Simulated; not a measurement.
The relaxed structure here is a generated cell of BAs: the first start was made by placing the elements on the sites of a structure type, and the end was not matched to a known phase here, so it may be hypothetical. Known forms of BAs include space group No. 216.

One stationary structure of BAs. Calculation: r2SCAN (plane waves to 500 eV, PAW, scalar-relativistic).

```
CELL_PARAMETERS angstrom
     -3.03639     3.03639     2.92494
      3.03639    -3.03639     2.92494
      3.03639     3.03639    -2.92494
ATOMIC_POSITIONS crystal
  As 0.75000 0.75000 0.00000
  As 0.25000 0.25000 0.00000
  As 0.25000 0.75000 0.50000
  As 0.75000 0.25000 0.50000
  B  0.17150 0.67150 0.84300
  B  0.32850 0.17150 0.50000
  B  0.67150 0.82850 0.50000
  B  0.82850 0.32850 0.15700
```

**Question.** Determine the symmetry and give the standard cell with its independent sites.

**Answer.** Space group I4/mcm (No. 140); a = 6.073 Å, b = 6.073 Å, c = 5.850 Å, α = 90.00°, β = 90.00°, γ = 90.00°

```json
[
 {"atom": "As", "site": "4a", "symmetry": "422", "x": "0.0000", "y": "0.0000", "z": "0.2500"},
 {"atom": "As", "site": "4b", "symmetry": "-42m", "x": "0.0000", "y": "0.5000", "z": "0.2500"},
 {"atom": "B", "site": "8h", "symmetry": "m.2m", "x": "0.1715", "y": "0.3285", "z": "0.0000"}
]
```

**Question.** Give the shortest distances between elements (the closest pairs, up to four, under 3.6 Å).

**Answer.** As–B 2.08 Å; As–As 2.92 Å; B–B 2.95 Å.

| Quantity | Result |
|---|---|
| Volume per atom | 13.48 Å³ |
| Density | 5.28 g/cm³ |
| Band gap | no gap (metallic) |
| Density of states at the Fermi level | about 0.34 states/eV/atom (0.05 eV Fermi–Dirac broadening, 11×11×11 k-mesh) |

No spin polarisation in the result.

The run could not lose the symmetry of its start, so the end can be a saddle point.
